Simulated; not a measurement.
Rb₂PtF₆: relaxation

Launch command:

```bash
dft run input.yaml --threads 2 --pin off --max-ram 2560MiB --backend cpu --events-out ev --progress --plain --runs-dir out
```

input.yaml:

```yaml
crystal:
  lattice:
    - [5.981817, 0.0, 0.0]
    - [-2.990909, 5.180409, 0.0]
    - [0.0, 0.0, 4.818686]
  atoms:
    - { symbol: F, position: [0.15, 0.85, 0.25] }
    - { symbol: F, position: [0.15, 0.3, 0.25] }
    - { symbol: F, position: [0.7, 0.85, 0.25] }
    - { symbol: F, position: [0.85, 0.15, 0.75] }
    - { symbol: F, position: [0.3, 0.15, 0.75] }
    - { symbol: F, position: [0.85, 0.7, 0.75] }
    - { symbol: Pt, position: [0.0, 0.0, 0.0] }
    - { symbol: Rb, position: [0.3333, 0.6667, 0.74] }
    - { symbol: Rb, position: [0.6667, 0.3333, 0.26] }
  symmetry: { tolerance: 0.0003 }
kpoints:
  mp_grid: { grid: [5, 5, 5], shift: [0, 0, 0] }
magnetization:
  spin_polarized: false
scf:
  occupations: { method: fermi_dirac }
  lower_state_search: "off"
hamiltonian:
  pseudopotentials: { kind: paw }
  xc: r2scan
basis:
  ecutwfc: 500
  fft_grid_basis: typed
relax:
  max_steps: 60
  f_tol: 0.03
output:
  forces: true
  stress: true
  eigenvalues: true
  bader: true
  populations: true
  elf: true
  write_potential: true
  volumetric_format: npy
  dos:
    e_range: [-12, 8]
    de: 0.05
    projected: { site_lists: { F: [F], Pt: [Pt], Rb: [Rb] } }
  write_density: true
checkpoint:
  read: saved_state
```

Origin of the cell: a known structure type with other elements, at an estimated volume, so it need not be a known compound.

The smearing width isn't typed, so it takes its default of 0.1 eV.

The saved state is a converged single point of the same cell.

Steps:

| step | ΔF (meV/atom) | max force component (eV/Å) | SCF iterations | step was |
| --- | --- | --- | --- | --- |
| 1 | 0.0 | 0.679 | 6 | accepted |
| 2 | -33.8 | 0.102 | 7 | accepted |
| 3 | -34.7 | 0.018 | 7 | accepted |

Before:

Space group P-3m1 (No. 164); the run's cell has a = 5.982 Å, b = 5.982 Å, c = 4.819 Å, α = 90.00°, β = 90.00°, γ = 120.00°. Shortest distances: F–Pt 1.97 Å, F–F 2.69 Å, F–Rb 3.00 Å.

After:

Space group P-3m1 (No. 164); the run's cell has a = 5.982 Å, b = 5.982 Å, c = 4.819 Å, α = 90.00°, β = 90.00°, γ = 120.00°. Shortest distances: F–Pt 1.95 Å, F–F 2.68 Å, F–Rb 2.98 Å.

```xyz
9
Lattice="5.9818 0.0000 0.0000 -2.9909 5.1804 0.0000 0.0000 0.0000 4.8187" Properties=species:S:1:pos:R:3 pbc="T T T"
F    -1.5735    4.3621    1.0611
F     0.0000    1.6367    1.0611
F     1.5735    4.3621    1.0611
F     4.5644    0.8184    3.7576
F     1.4174    0.8184    3.7576
F     2.9909    3.5437    3.7576
Pt    0.0000    0.0000    0.0000
Rb    0.0000    3.4536    3.4198
Rb    2.9909    1.7268    1.3989
```

* Free energy lowered by: 34.7 meV/atom
* Final pressure: -0.65 GPa
* Relaxation steps listed: 3

Caveats: no spin-orbit coupling, though heavy elements are present; the SCF threshold is looser than advised for a stress; the relaxation held the start's symmetry, so the end may be a saddle point.

It ran for 120 s of wall time on 2 CPU thread(s) of a shared host, from a saved density.
